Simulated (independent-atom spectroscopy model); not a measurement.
## X-ray reflectivity of ZnSe / AlN / Co / MgO

Simulated: specular X-ray reflectivity by Parratt recursion with Névot-Croce roughness and Henke factors; no beam divergence or background; θ is the grazing angle of incidence, not 2θ. Photon energy 8047.8 eV; layers from the top.

| layer | density (g/cm³) | thickness (nm) | roughness of its top (nm) |
| --- | --- | --- | --- |
| ZnSe | 5.06 | 2.19 | 0.41 |
| AlN | 3.25 | 3.13 | 0.32 |
| Co | 8.54 | 12.2 | 0.33 |
| MgO | 3.58 | substrate | 0.95 |

```
θ (°)  log₁₀ R
  0.1    -0.01
 0.15    -0.02
  0.2    -0.03
 0.25    -0.05
  0.3    -0.10
 0.35    -0.23
  0.4    -0.61
 0.45    -1.50
  0.5    -2.59
 0.55    -3.37
  0.6    -2.70
 0.65    -2.06
  0.7    -1.94
 0.75    -2.09
  0.8    -2.39
 0.85    -2.51
  0.9    -2.42
 0.95    -2.43
    1    -2.61
 1.05    -2.94
  1.1    -3.31
 1.15    -3.49
  1.2    -3.61
 1.25    -3.95
  1.3    -4.86
 1.35    -5.10
  1.4    -4.35
 1.45    -4.18
  1.5    -4.15
 1.55    -4.08
  1.6    -3.98
 1.65    -3.93
  1.7    -3.97
 1.75    -4.08
  1.8    -4.22
 1.85    -4.37
  1.9    -4.53
 1.95    -4.73
    2    -5.00
 2.05    -5.36
```

The reflectivity stays below one half from 0.4° on. Away from its ends the grid shows 3 minima deeper than 0.02 in log₁₀ R, and log₁₀ R is -5.4 at 2.05°.
